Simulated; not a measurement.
## Step by step: LaPt3, 30 steps of 2.0 fs from 500 K

Level of theory: DFT, r2SCAN, all-electron LAPW, scalar-relativistic.

Command: `dft run input.yaml --threads 2 --pin off --max-ram 6144MiB --backend cpu --events-out ev --progress --plain --runs-dir out` The run took 49 min on 2 threads of Arm Neoverse V1, with other jobs on the host, peak memory 1.3 GiB.

```yaml
crystal:
  lattice:
    - [4.0745, 0.0, 0.0]
    - [0.0, 4.0745, 0.0]
    - [0.0, 0.0, 4.0745]
  atoms:
    - { symbol: La, position: [0.0, 0.0, 0.0] }
    - { symbol: Pt, position: [0.0, 0.5, 0.5] }
    - { symbol: Pt, position: [0.5, 0.0, 0.5] }
    - { symbol: Pt, position: [0.5, 0.5, 0.0] }
kpoints:
  mp_grid: { grid: [5, 5, 5] }
scf:
  occupations: { method: fermi_dirac, width: 0.08 }
hamiltonian:
  xc: r2scan
  pseudopotentials: { kind: all_electron, lapw: { basis_error: 0.001 } }
output:
  forces: true
  stress: true
md:
  timestep: 2.0
  n_steps: 30
  ensemble: nve
  temperature: 500
  initial_velocities: maxwell_boltzmann
  seed: 863131
```

Spin polarisation is left out, and whether a magnetic state lies lower isn't shown here.

Spin–orbit coupling is left out, though it moves levels of the heavy atoms by tenths of an eV or more.

The cell comes from COD entry 2310234, which wasn't checked; take it as a given geometry.

Each frame lists Cartesian positions (Å) and forces (eV/Å). Free energies count from the first step, -1734185.6381 eV.

Step 0 (t = 0.0 fs): E = 0.0 meV, T = 500 K, conserved energy 0.0 meV

```
La    0.0000    0.0000    0.0000     0.000   0.000   0.000
Pt    0.0000    2.0372    2.0372     0.000   0.000   0.000
Pt    2.0372    0.0000    2.0372     0.000   0.000   0.000
Pt    2.0372    2.0372    0.0000     0.000   0.000   0.000
```

Step 1 (t = 2.0 fs): E = +0.7 meV, T = 498 K, conserved energy 0.0 meV

```
La    0.0030    0.0023    0.0046    -0.064  -0.047  -0.060
Pt    0.0015    2.0389    2.0383    -0.029  -0.001   0.005
Pt    2.0332    0.0010    2.0360     0.074  -0.021   0.032
Pt    2.0378    2.0331   -0.0030     0.018   0.069   0.023
```

Step 2 (t = 4.0 fs): E = +2.6 meV, T = 493 K, conserved energy 0.0 meV

```
La    0.0060    0.0045    0.0091    -0.127  -0.094  -0.119
Pt    0.0029    2.0405    2.0393    -0.058  -0.003   0.010
Pt    2.0291    0.0020    2.0348     0.148  -0.041   0.063
Pt    2.0383    2.0289   -0.0061     0.037   0.138   0.046
```

Step 3 (t = 6.0 fs): E = +5.9 meV, T = 485 K, conserved energy 0.0 meV

```
La    0.0089    0.0067    0.0136    -0.190  -0.140  -0.178
Pt    0.0043    2.0421    2.0403    -0.087  -0.004   0.014
Pt    2.0250    0.0029    2.0337     0.222  -0.061   0.094
Pt    2.0388    2.0247   -0.0091     0.055   0.206   0.070
```

Step 4 (t = 8.0 fs): E = +10.4 meV, T = 473 K, conserved energy 0.0 meV

```
La    0.0118    0.0089    0.0181    -0.251  -0.186  -0.236
Pt    0.0058    2.0437    2.0413    -0.115  -0.006   0.018
Pt    2.0210    0.0039    2.0325     0.294  -0.081   0.125
Pt    2.0393    2.0206   -0.0121     0.072   0.273   0.093
```

Step 5 (t = 10.0 fs): E = +16.0 meV, T = 459 K, conserved energy 0.0 meV

```
La    0.0146    0.0110    0.0224    -0.312  -0.230  -0.294
Pt    0.0071    2.0452    2.0423    -0.143  -0.008   0.022
Pt    2.0171    0.0048    2.0313     0.366  -0.101   0.155
Pt    2.0399    2.0166   -0.0151     0.089   0.339   0.116
```

Step 6 (t = 12.0 fs): E = +22.7 meV, T = 442 K, conserved energy 0.0 meV

```
La    0.0174    0.0131    0.0268    -0.370  -0.273  -0.350
Pt    0.0085    2.0468    2.0433    -0.171  -0.011   0.026
Pt    2.0132    0.0058    2.0302     0.435  -0.120   0.185
Pt    2.0404    2.0126   -0.0181     0.105   0.404   0.139
```

Step 7 (t = 14.0 fs): E = +30.3 meV, T = 422 K, conserved energy 0.0 meV

```
La    0.0200    0.0151    0.0310    -0.427  -0.315  -0.404
Pt    0.0098    2.0484    2.0443    -0.197  -0.014   0.029
Pt    2.0094    0.0067    2.0292     0.503  -0.139   0.213
Pt    2.0410    2.0087   -0.0210     0.120   0.467   0.162
```

Step 8 (t = 16.0 fs): E = +38.8 meV, T = 400 K, conserved energy 0.0 meV

```
La    0.0225    0.0170    0.0351    -0.481  -0.354  -0.457
Pt    0.0111    2.0500    2.0453    -0.223  -0.018   0.031
Pt    2.0057    0.0075    2.0281     0.569  -0.157   0.240
Pt    2.0416    2.0049   -0.0239     0.135   0.529   0.185
```

Step 9 (t = 18.0 fs): E = +48.0 meV, T = 376 K, conserved energy +0.1 meV

```
La    0.0249    0.0188    0.0390    -0.533  -0.392  -0.508
Pt    0.0124    2.0516    2.0464    -0.247  -0.022   0.033
Pt    2.0021    0.0084    2.0271     0.633  -0.174   0.267
Pt    2.0423    2.0011   -0.0268     0.147   0.588   0.208
```

Step 10 (t = 20.0 fs): E = +57.7 meV, T = 351 K, conserved energy +0.1 meV

```
La    0.0271    0.0205    0.0429    -0.582  -0.427  -0.556
Pt    0.0136    2.0532    2.0474    -0.271  -0.027   0.034
Pt    1.9987    0.0092    2.0262     0.694  -0.190   0.292
Pt    2.0429    1.9976   -0.0296     0.159   0.645   0.231
```

Step 11 (t = 22.0 fs): E = +68.1 meV, T = 325 K, conserved energy +0.1 meV

```
La    0.0292    0.0220    0.0465    -0.628  -0.461  -0.602
Pt    0.0147    2.0548    2.0485    -0.293  -0.033   0.034
Pt    1.9954    0.0099    2.0253     0.752  -0.206   0.315
Pt    2.0436    1.9941   -0.0324     0.169   0.699   0.254
```

Step 12 (t = 24.0 fs): E = +78.5 meV, T = 299 K, conserved energy +0.1 meV

```
La    0.0311    0.0235    0.0501    -0.670  -0.491  -0.646
Pt    0.0158    2.0564    2.0495    -0.315  -0.039   0.033
Pt    1.9922    0.0107    2.0245     0.807  -0.220   0.337
Pt    2.0443    1.9908   -0.0352     0.177   0.751   0.276
```

Step 13 (t = 26.0 fs): E = +88.9 meV, T = 272 K, conserved energy +0.1 meV

```
La    0.0328    0.0248    0.0534    -0.708  -0.518  -0.686
Pt    0.0169    2.0579    2.0506    -0.334  -0.047   0.031
Pt    1.9892    0.0114    2.0238     0.858  -0.234   0.357
Pt    2.0451    1.9876   -0.0378     0.184   0.799   0.299
```

Step 14 (t = 28.0 fs): E = +99.3 meV, T = 245 K, conserved energy +0.1 meV

```
La    0.0343    0.0259    0.0565    -0.743  -0.543  -0.724
Pt    0.0178    2.0595    2.0516    -0.352  -0.055   0.028
Pt    1.9864    0.0120    2.0231     0.906  -0.246   0.375
Pt    2.0459    1.9846   -0.0405     0.189   0.845   0.321
```

Step 15 (t = 30.0 fs): E = +109.4 meV, T = 219 K, conserved energy +0.1 meV

```
La    0.0356    0.0270    0.0595    -0.773  -0.564  -0.759
Pt    0.0187    2.0610    2.0527    -0.369  -0.065   0.024
Pt    1.9837    0.0126    2.0225     0.951  -0.258   0.391
Pt    2.0467    1.9817   -0.0430     0.191   0.887   0.344
```

Step 16 (t = 32.0 fs):

```
La    0.0367    0.0278    0.0622
Pt    0.0195    2.0625    2.0538
Pt    1.9812    0.0131    2.0220
Pt    2.0476    1.9790   -0.0455
```

Step 17 (t = 34.0 fs): E = +128.4 meV, T = 170 K, conserved energy +0.1 meV

```
La    0.0376    0.0285    0.0647    -0.821  -0.598  -0.818
Pt    0.0203    2.0641    2.0549    -0.397  -0.087   0.013
Pt    1.9789    0.0136    2.0215     1.027  -0.277   0.417
Pt    2.0485    1.9765   -0.0479     0.191   0.961   0.388
```

Step 18 (t = 36.0 fs): E = +137.0 meV, T = 148 K, conserved energy +0.1 meV

```
La    0.0382    0.0290    0.0670    -0.838  -0.609  -0.842
Pt    0.0209    2.0656    2.0560    -0.408  -0.100   0.006
Pt    1.9769    0.0140    2.0211     1.059  -0.284   0.426
Pt    2.0495    1.9742   -0.0503     0.187   0.993   0.410
```

Step 19 (t = 38.0 fs): E = +144.8 meV, T = 128 K, conserved energy +0.1 meV

```
La    0.0386    0.0294    0.0690    -0.850  -0.618  -0.863
Pt    0.0215    2.0670    2.0570    -0.417  -0.113  -0.003
Pt    1.9750    0.0144    2.0209     1.086  -0.290   0.434
Pt    2.0505    1.9721   -0.0525     0.181   1.021   0.432
```

Step 20 (t = 40.0 fs): E = +151.8 meV, T = 110 K, conserved energy +0.2 meV

```
La    0.0388    0.0296    0.0708    -0.857  -0.623  -0.880
Pt    0.0220    2.0685    2.0581    -0.425  -0.128  -0.012
Pt    1.9734    0.0147    2.0207     1.109  -0.295   0.439
Pt    2.0515    1.9702   -0.0547     0.172   1.045   0.453
```

Step 21 (t = 42.0 fs): E = +157.8 meV, T = 94 K, conserved energy +0.2 meV

```
La    0.0387    0.0296    0.0724    -0.859  -0.624  -0.893
Pt    0.0224    2.0699    2.0592    -0.430  -0.144  -0.023
Pt    1.9719    0.0150    2.0206     1.127  -0.298   0.441
Pt    2.0525    1.9685   -0.0568     0.162   1.066   0.474
```

Step 22 (t = 44.0 fs): E = +162.8 meV, T = 81 K, conserved energy +0.2 meV

```
La    0.0384    0.0294    0.0737    -0.856  -0.622  -0.902
Pt    0.0228    2.0713    2.0603    -0.434  -0.160  -0.035
Pt    1.9707    0.0152    2.0206     1.141  -0.300   0.442
Pt    2.0536    1.9670   -0.0588     0.149   1.083   0.495
```

Step 23 (t = 46.0 fs): E = +166.8 meV, T = 71 K, conserved energy +0.2 meV

```
La    0.0379    0.0291    0.0748    -0.848  -0.616  -0.907
Pt    0.0230    2.0727    2.0613    -0.435  -0.178  -0.048
Pt    1.9698    0.0153    2.0206     1.150  -0.301   0.439
Pt    2.0547    1.9657   -0.0607     0.133   1.096   0.516
```

Step 24 (t = 48.0 fs): E = +169.8 meV, T = 63 K, conserved energy +0.2 meV

```
La    0.0371    0.0286    0.0756    -0.835  -0.608  -0.909
Pt    0.0232    2.0740    2.0624    -0.435  -0.197  -0.063
Pt    1.9690    0.0154    2.0208     1.154  -0.300   0.435
Pt    2.0559    1.9647   -0.0625     0.115   1.105   0.536
```

Step 25 (t = 50.0 fs): E = +171.7 meV, T = 58 K, conserved energy +0.2 meV

```
La    0.0361    0.0279    0.0761    -0.818  -0.595  -0.906
Pt    0.0232    2.0753    2.0634    -0.432  -0.216  -0.078
Pt    1.9685    0.0154    2.0210     1.154  -0.298   0.428
Pt    2.0571    1.9638   -0.0642     0.096   1.110   0.556
```

Step 26 (t = 52.0 fs): E = +172.5 meV, T = 56 K, conserved energy +0.2 meV

```
La    0.0349    0.0271    0.0764    -0.795  -0.580  -0.900
Pt    0.0232    2.0766    2.0645    -0.428  -0.237  -0.094
Pt    1.9682    0.0154    2.0213     1.149  -0.295   0.419
Pt    2.0582    1.9632   -0.0658     0.073   1.111   0.576
```

Step 27 (t = 54.0 fs): E = +172.3 meV, T = 57 K, conserved energy +0.2 meV

```
La    0.0334    0.0261    0.0765    -0.768  -0.561  -0.890
Pt    0.0231    2.0778    2.0655    -0.421  -0.258  -0.112
Pt    1.9681    0.0153    2.0218     1.140  -0.290   0.407
Pt    2.0594    1.9628   -0.0672     0.049   1.109   0.595
```

Step 28 (t = 56.0 fs): E = +171.1 meV, T = 60 K, conserved energy +0.1 meV

```
La    0.0317    0.0249    0.0763    -0.736  -0.540  -0.877
Pt    0.0230    2.0790    2.0665    -0.413  -0.279  -0.130
Pt    1.9683    0.0152    2.0222     1.126  -0.284   0.394
Pt    2.0607    1.9626   -0.0686     0.023   1.103   0.613
```

Step 29 (t = 58.0 fs): E = +169.1 meV, T = 65 K, conserved energy +0.1 meV

```
La    0.0299    0.0236    0.0759    -0.701  -0.515  -0.860
Pt    0.0227    2.0801    2.0674    -0.402  -0.301  -0.149
Pt    1.9687    0.0149    2.0228     1.108  -0.277   0.378
Pt    2.0619    1.9627   -0.0698    -0.005   1.094   0.630
```

Step 30 (t = 60.0 fs): E = +166.2 meV, T = 73 K, conserved energy +0.1 meV

```
La    0.0278    0.0222    0.0752    -0.661  -0.488  -0.839
Pt    0.0224    2.0811    2.0684    -0.390  -0.324  -0.169
Pt    1.9693    0.0147    2.0235     1.085  -0.269   0.361
Pt    2.0631    1.9629   -0.0709    -0.034   1.080   0.647
```

**Question.** Give the energy and forces of step 16.

**Answer.** E = +119.2 meV, T = 194 K, conserved energy +0.1 meV
```
La    0.0367    0.0278    0.0622    -0.799  -0.583  -0.790
Pt    0.0195    2.0625    2.0538    -0.384  -0.075   0.019
Pt    1.9812    0.0131    2.0220     0.991  -0.268   0.405
Pt    2.0476    1.9790   -0.0455     0.192   0.926   0.366
```

**Question.** What is the mean temperature over the last 16 frames?

**Answer.** 103 K; so short a run of so small a cell isn't equilibrated.
